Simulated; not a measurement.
As$_{2}$Pt:
```yaml
crystal:
  lattice:
    - [5.97956, 0.00000, 0.00000]
    - [0.00000, 5.97956, 0.00000]
    - [0.00000, 0.00000, 5.97956]
  atoms:
    - { symbol: Pt, position: [0.00000, 0.00000, 0.00000] }
    - { symbol: Pt, position: [0.50000, 0.00000, 0.50000] }
    - { symbol: Pt, position: [0.50000, 0.50000, 0.00000] }
    - { symbol: Pt, position: [0.00000, 0.50000, 0.50000] }
    - { symbol: As, position: [0.38382, 0.38382, 0.38382] }
    - { symbol: As, position: [0.11618, 0.61618, 0.88382] }
    - { symbol: As, position: [0.88382, 0.11618, 0.61618] }
    - { symbol: As, position: [0.61618, 0.88382, 0.11618] }
    - { symbol: As, position: [0.61618, 0.61618, 0.61618] }
    - { symbol: As, position: [0.88382, 0.38382, 0.11618] }
    - { symbol: As, position: [0.11618, 0.88382, 0.38382] }
    - { symbol: As, position: [0.38382, 0.11618, 0.88382] }
```

Relaxed with HSE06. Special points in fractions of this cell's reciprocal vectors: Γ (0.000, 0.000, 0.000); X (0.000, 0.500, 0.000); M (0.500, 0.500, 0.000); R (0.500, 0.500, 0.500); X1 (0.500, 0.000, 0.000).

Problem. List the band energies nearest the valence-band maximum at these points for HSE06 (plane waves, PAW).

Solution. In eV from the valence-band maximum; about four levels below and three above (degenerate sets whole), none deeper than 8.9 eV; points with the same levels are listed once.

| k | below | above |
|---|---|---|
| Γ | -2.97 -1.09 -1.09 -1.09 | 1.00 1.00 1.00 |
| X | -1.48 -1.48 -1.03 -1.03 | 1.91 1.91 2.16 2.16 |
| M | -0.71 -0.71 -0.71 -0.71 | 2.46 2.46 2.46 2.46 |
| R | -0.85 -0.85 -0.85 -0.85 | 0.69 0.69 0.69 0.69 |

Space group Pa-3. Symmetry was held in the HSE06 relaxation. No spin polarisation was allowed. The hybrid was solved on a coarse mesh, the path and, where they were found, the r²SCAN edge points; its band edges are the extreme levels among these. Scalar-relativistic: spin–orbit coupling is off unless named, which matters more the heavier the elements.

Potentials: the later of the program's two PAW sets.
